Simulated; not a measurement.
Values for one crystal, relaxed and computed with plane-wave PAW PBEsol; other levels are named.

| Quantity | Result |
|---|---|
| Volume per atom | 8.37 Å³ |
| Electronic character | metallic (no gap) |
| Density of states at the Fermi level | 0.25 states/eV per atom (mean over ±0.08 eV) |
| Bulk modulus (Birch–Murnaghan fit) | 276 GPa |
| Formation energy from the elements (no fitted shifts) | -0.59 eV/atom |
| Pressure derivative B′ | 4.2 |

**Question.** Pick the material that matches.
(A) CrN, Pmmn (Cr on 2a, N on 2b)
(B) GaN, P-6m2 (Ga on 1a, N on 1f)
(C) LaN, P4/nmm (La on 2c, N on 2c)
(D) CrAs, NiAs type

**Answer.** A, CrN, Pmmn (Cr on 2a, N on 2b)

The workflow started from a Materials Project entry (that database holds measured and hypothetical structures alike); the Crystallography Open Database copy checked does not list it. COD files the formula under space group No. 225. Its standing as an ambient phase is unchecked. The cell was relaxed with PBEsol under the symmetry of its start, as lowered by the spin order; its stability against distortions is not shown here. Spin order of the final state: antiferromagnetic, chosen from 5 collinear starts compared on coarse meshes (ties went to the first, and starts can fall back to one state), not a proven ground state. No Hubbard U is applied. The references are the lowest solids computed at this level, not always the standard phases (solids in place of the gases).

Potentials: the later of the program's two PAW sets.
